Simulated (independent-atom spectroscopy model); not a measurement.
**X-ray reflectivity of GaN / Si**

Calculated: specular X-ray reflectivity by Parratt recursion with Névot-Croce roughness and Henke factors; no beam divergence or background; θ is the grazing angle of incidence, not 2θ. Photon energy 8047.8 eV; layers from the top.

| layer | density (g/cm³) | thickness (nm) | roughness of its top (nm) |
| --- | --- | --- | --- |
| GaN | 5.51 | 23.3 | 0.37 |
| Si | 2.33 | substrate | 0.26 |

(θ (°), log₁₀ R): (0.090, -0.01), (0.130, -0.01), (0.170, -0.01), (0.210, -0.02), (0.250, -0.03), (0.290, -0.06), (0.330, -0.24), (0.370, -1.63), (0.410, -1.01), (0.450, -1.30), (0.490, -2.35), (0.530, -1.86), (0.570, -1.73), (0.610, -2.12), (0.650, -3.01), (0.690, -2.44), (0.730, -2.25), (0.770, -2.51), (0.810, -3.32), (0.850, -3.07), (0.890, -2.70), (0.930, -2.78), (0.970, -3.33), (1.010, -3.82), (1.050, -3.18), (1.090, -3.06), (1.130, -3.34), (1.170, -4.15), (1.210, -3.80), (1.250, -3.40), (1.290, -3.45), (1.330, -3.93), (1.370, -4.62), (1.410, -3.87), (1.450, -3.67), (1.490, -3.86), (1.530, -4.58), (1.570, -4.58), (1.610, -4.02), (1.650, -3.96)

The reflectivity stays below one half from 0.37° on. Away from its ends the grid shows 8 minima deeper than 0.02 in log₁₀ R, and log₁₀ R is -4.0 at 1.65°.
